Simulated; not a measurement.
Unnamed-code input:

Unnamed-code input:
```yaml
crystal:
  lattice:
    - [-2.7647174532, 2.7647174532, 5.3674460996]
    - [2.7647174532, -2.7647174532, 5.3674460996]
    - [2.7647174532, 2.7647174532, -5.3674460996]
  atoms:
    - { symbol: Al, position: [0.75, 0.25, 0.5] }
    - { symbol: Cu, position: [0.0, 0.0, 0.0] }
    - { symbol: Ge, position: [0.5, 0.5, 0.0] }
    - { symbol: Se, position: [0.13290512, 0.1111134455, 0.5059272359] }
    - { symbol: Se, position: [0.8888865545, 0.3948137905, 0.0217916746] }
    - { symbol: Se, position: [0.6051862095, 0.6269778841, 0.4940727641] }
    - { symbol: Se, position: [0.3730221159, 0.86709488, 0.9782083254] }
kpoints:
  mp_grid: { grid: [7, 7, 7] }
hamiltonian:
  xc: r2scan
  pseudopotentials: { kind: paw }
scf:
  occupations: { method: gaussian, width: 0.01 }
relax:
  f_tol: 0.01
  max_steps: 60
  cell: { stress_tol: 0.008 }
output: { eigenvalues: true }
```

Output (shortened):

```
Relaxation: its limit of steps is 60 (relax.max_steps)
Pseudopotentials: kind: paw
Pseudopotential: Al, paw, valence charge 3
Pseudopotential: Cu, paw, valence charge 19
Pseudopotential: Ge, paw, valence charge 14
Pseudopotential: Se, paw, valence charge 16
Functional definition: r2SCAN
Crystal: 7 atoms, lattice volume = 164.108 Å³
Basis set: ecut = 500 eV, 4131 PW (Γ), exchange–correlation on 200×200×200 points (64 copies of the dense FFT grid, shifted against one another)
Bands: 60, of which v1, the nominal top of the filled ones, is band 50 counted from 1 (49 counted from 0)
Symmetry: 4 space group operations
Space group: I-4 (ITA 82), of the structure as read, at distance tolerance 5.5e-5 Å
k-points: 52 of 343 (time reversal used)
PAW frozen core: Al, regenerated for the run's functional
PAW frozen core: Cu, regenerated for the run's functional
PAW frozen core: Ge, regenerated for the run's functional
PAW frozen core: Se, regenerated for the run's functional
Initial wavefunctions: pseudopotential atomic-orbital guess
Eigensolver: davidson
Functional: x = r2scan, c = r2scan; τ floored in thin density (d = 2e-4 eV/Å³)
all-band conjugate gradients solve this SCF's bands
SCF 1 converged in 9 iterations: F = -33391.057942 eV  dr2 = 2.85e-8
relax step   1: F+E_penalty+E_count = -33391.05794155 eV  Δ(F+E_penalty+E_count) = +0.000e0 eV  max|allowed force component| = 1.471e-2 eV/Å  Δτ_max = 0.0000 Å  P = -0.023 GPa  Ω = 164.108 Å³  (9 SCF iters, dr2 threshold 1.00e-7 eV, accepted)
density extrapolation: transplant  |δρ|_rms = 3.411e-2 e/Å³  SAD shift = 3.356e-2 e/Å³
Crystal: 7 atoms, lattice volume = 163.659 Å³
Initial density: handed on by an earlier stage of this run
Initial wavefunctions: those handed on with the density
SCF 2 converged in 7 iterations: F = -33391.058087 eV  dr2 = 1.03e-8
relax step   2: F+E_penalty+E_count = -33391.05808700 eV  Δ(F+E_penalty+E_count) = -1.454e-4 eV  max|allowed force component| = 8.190e-3 eV/Å  Δτ_max = 0.0061 Å  P = +0.027 GPa  Ω = 163.659 Å³  energy of the carried Pulay correction = +5.825e-5 eV  (7 SCF …
density extrapolation: transplant  |δρ|_rms = 3.415e-2 e/Å³  SAD shift = 1.274e-2 e/Å³
Crystal: 7 atoms, lattice volume = 163.846 Å³
SCF 3 converged in 8 iterations: F = -33391.058115 eV  dr2 = 1.09e-10
relax step   3: F+E_penalty+E_count = -33391.05811509 eV  Δ(F+E_penalty+E_count) = -2.809e-5 eV  max|allowed force component| = 9.293e-4 eV/Å  Δτ_max = 0.0023 Å  P = -0.001 GPa  Ω = 163.846 Å³  energy of the carried Pulay correction = +3.398e-5 eV  (8 SCF …
Crystal: 7 atoms, lattice volume = 163.846 Å³
Initial wavefunctions: pseudopotential atomic-orbital guess (no wavefunctions were taken with the density)
SCF 4 converged in 6 iterations: F = -33391.058087 eV  dr2 = 1.20e-12
relax step   4: F+E_penalty+E_count = -33391.05808652 eV  Δ(F+E_penalty+E_count) = +2.857e-5 eV  max|allowed force component| = 9.277e-4 eV/Å  Δτ_max = 0.0000 Å  P = -0.001 GPa  Ω = 163.846 Å³  stress off target by 2.23e-3 GPa  SCF on the basis re-selected at …
SCF converged after 6 iterations
Free energy (F): -33391.058087 eV
Harris-Foulkes:  -33391.058087 eV  (|F-HF|=2.18e-11)
Internal energy: -33391.058087 eV  (E = F + TS)
E sigma→0 (E₀):  -33391.058087 eV
Fermi energy:    7.809176 eV
--- Per-component energies (eV) ---
  E_band       = -2334.572950
  E_kinetic    = 908.518805
  E_local      = -18973.612652  (includes V_loc(G=0)·N_el)
  E_nonlocal   = -1545.328930
  E_hartree    = 8947.689927
  E_xc         = -581.234903
  E_vxc        = -644.142910  (∫ρ·V_xc dr)
  E_paw        = -11894.925474  (= ΣΔE_a)
  E_vpaw       = -9.844964  (= ΣTr[D̂ρ^β])
  E_aug_tail   = -0.000672  (compensation charges beyond the density's cutoff)
  E_vtau       = 34.458509  (kinetic-family band-sum trace: ∫τ·v_τ [+ j·A + Jᵃ·Aᵃ] dr)
  E_ewald      = -10243.658125
  E_core_change = -8.506063  (= ΣΔE_core)
  E_smearing   =  0.000000  (= −TS)
  E_closure    =  0.000000  (closes the sum)
  Σ components = -33391.058087   (vs F -33391.058087, Δ=0.00e0)
--- Forces (eV/Å), atoms counted from 1 ---
  atom   1  Al     0.00000000     0.00000000     0.00000000
  atom   2  Cu     0.00000000     0.00000000     0.00000000
  atom   3  Ge     0.00000000     0.00000000     0.00000000
  atom   4  Se    -0.00092771    -0.00069215     0.00047436
  atom   5  Se    -0.00069215     0.00092771    -0.00047436
  atom   6  Se     0.00092771     0.00069215     0.00047436
  atom   7  Se     0.00069215    -0.00092771    -0.00047436
  max |Σ_I F_I| component: 3.47e-18 eV/Å
--- Stress (GPa, compression-positive) ---
       -0.002235      -0.000005       0.000000
        0.000005      -0.002235       0.000000
        0.000000       0.000000       0.000858
  P = ⅓ Tr σ = -0.0012 GPa (-0.012 kbar)
  The stress holds the Pulay correction. Without it, at fixed plane waves, as pw.x and ABINIT print it: P = -0.0220 GPa
  The stress includes an estimate of the error left by incomplete SCF convergence (largest component 0.0000 GPa).
--- Band table (eV; the first three rows and the last of 52) ---
  k-point 0: bands = ["-107.8333", "-63.7268", "-63.6661", "-63.6661", "-41.1233", "-41.1233", "-41.1229", "-41.1229", "-41.1008", "-41.1007", "-41.1006", "-41.1006", "-41.0424", "-41.0423", "-41.0422", "-41.0422", "-40.9570", "-40.9570", "-40.9566", …
  k-point 1: bands = ["-107.8333", "-63.7268", "-63.6661", "-63.6661", "-41.1233", "-41.1232", "-41.1229", "-41.1229", "-41.1008", "-41.1007", "-41.1006", "-41.1006", "-41.0424", "-41.0423", "-41.0422", "-41.0422", "-40.9570", "-40.9570", "-40.9566", …
  k-point 2: bands = ["-107.8333", "-63.7268", "-63.6661", "-63.6661", "-41.1232", "-41.1231", "-41.1230", "-41.1230", "-41.1008", "-41.1007", "-41.1007", "-41.1006", "-41.0424", "-41.0423", "-41.0422", "-41.0422", "-40.9570", "-40.9569", "-40.9567", …
  k-point 51: bands = ["-107.8333", "-63.7268", "-63.6661", "-63.6661", "-41.1236", "-41.1229", "-41.1229", "-41.1229", "-41.1008", "-41.1007", "-41.1006", "-41.1006", "-41.0424", "-41.0423", "-41.0422", "-41.0422", "-40.9572", "-40.9569", "-40.9566", …
  band table: 60 of 60 bands, residual norms ≤ 1.0e-3 eV
--- Relaxed structure (3 steps of the walk, 3 accepted, 1 SCFs on fresh bases) ---
  F+E_penalty+E_count = -33391.05808652 eV   max|allowed force component| = 9.277e-4 eV/Å   (the final SCF, on the basis selected at the relaxed cell)
to start a new deck from the relaxed geometry:
  cell:  # Å, volume = 163.8457 Å³
    - [-2.7631085767403594, 2.7631085767403594, 5.365117649982218]
    - [2.7631085767403594, -2.7631085767403594, 5.365117649982218]
    - [2.7631085767403594, 2.7631085767403594, -5.365117649982218]
  atoms:
    - { symbol: Al, position: [0.7500000000000001, 0.24999999999999997, 0.5000000000000001] }
    - { symbol: Cu, position: [-3.569762085102972e-17, -6.891174111045231e-18, 0.0] }
    - { symbol: Ge, position: [0.5, 0.49999999999999994, 0.0] }
    - { symbol: Se, position: [0.13294740816530312, 0.11044452731708587, 0.5057661732452492] }
    - { symbol: Se, position: [0.8895554726829141, 0.3953216459281633, 0.022502880848217305] }
    - { symbol: Se, position: [0.6046783540718366, 0.6271812349200541, 0.4942338267547508] }
    - { symbol: Se, position: [0.37281876507994594, 0.8670525918346967, 0.9774971191517825] }
```

Cost: about 6 core-minutes (a rough figure) on shared cores.

The first step of the workflow began from a Materials Project structure, measured or hypothetical; the Crystallography Open Database copy checked does not list it. Whether it is the stable phase at ambient conditions was not checked. The cell was relaxed with r²SCAN under the symmetry of its start; its stability against distortions is not shown here. No spin polarisation was allowed. Spin–orbit coupling is left out wherever it is not named.

Potentials: the later of the program's two PAW sets.

The unnamed code is a plane-wave DFT program.
